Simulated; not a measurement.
CoPdN₂:
```xyz
4
Lattice="1.3818 0.7978 6.0080 -1.3818 0.7978 6.0080 0.0000 -1.5955 6.0080" Properties=species:S:1:pos:R:3 pbc="T T T"
Co     0.0000     0.0000     9.0120
Pd     0.0000     0.0000     0.0000
N      0.0000     0.0000    16.0594
N      0.0000     0.0000     1.9645
```
The run is spin-polarised; directions of the spins, atom by atom: ↑ 0 0 0.

Relaxed with r²SCAN. Special points in fractions of this cell's reciprocal vectors: Γ (0.000, 0.000, 0.000); T (0.500, 0.500, 0.500); H2 (0.822, 0.178, 0.500); H0 (0.500, -0.178, 0.178); L (0.500, 0.000, 0.000); S0 (0.339, -0.339, 0.000); S2 (0.661, 0.000, 0.339); F (0.500, 0.000, 0.500).

List the band energies nearest the Fermi level at these points for r²SCAN (plane waves, PAW).

In eV from the Fermi level; about four levels below and three above (degenerate sets whole), none deeper than 8.9 eV; … stands for higher levels left out; points with the same levels are listed once.

```csv
k,below,above
Γ ↑,-1.75 -1.75 -1.75 0.00 0.00,3.83 3.83 …
T ↑,-2.51 -2.51 -2.30 -2.30 -0.77,0.94 0.94 3.38 3.38
H2 ↑,-1.72 -1.70 -1.15 -0.80,1.34 2.69 3.28
L ↑,-1.76 -1.06 -0.44 -0.41,2.04 2.86 3.16
S0 ↑,-1.74 -1.57 -1.30 -0.69,1.30 2.73 3.22
F ↑,-1.87 -1.81 -0.91 -0.41,1.10 3.70 3.83
Γ ↓,-1.66 -1.26 -1.26 -1.03,0.36 0.36 …
T ↓,-2.42 -2.42 -1.31 -1.31 -0.06,1.24 1.24 …
H2 ↓,-2.33 -1.36 -0.88 -0.48,0.14 1.67 3.06
L ↓,-0.63 -0.41 -0.24 -0.05,2.11 3.19 …
S0 ↓,-2.33 -1.33 -0.89 -0.50,0.20 1.64 3.10
F ↓,-1.57 -0.63 -0.41 -0.03,1.40 4.11 …
```

Space group R-3m. The start of the workflow was typed in or built on a structure type; neither database checked (COD, Materials Project) lists it. Its standing as an ambient phase is unchecked. Symmetry was held in the r²SCAN relaxation; its stability against distortions is not shown here. The final state is ferromagnetic, the only order run, not a proven ground state. Its formation energy is positive at this level, so the cell may be metastable or incomplete. Other orbital occupations within this spin state were not tried. No Hubbard U is applied. Spin–orbit coupling is left out wherever it is not named.

Potentials: the earlier of the program's two PAW sets. The files were generated under PBE; for other functionals the program regenerates the frozen cores, and for LDA and PBEsol the local potential too.
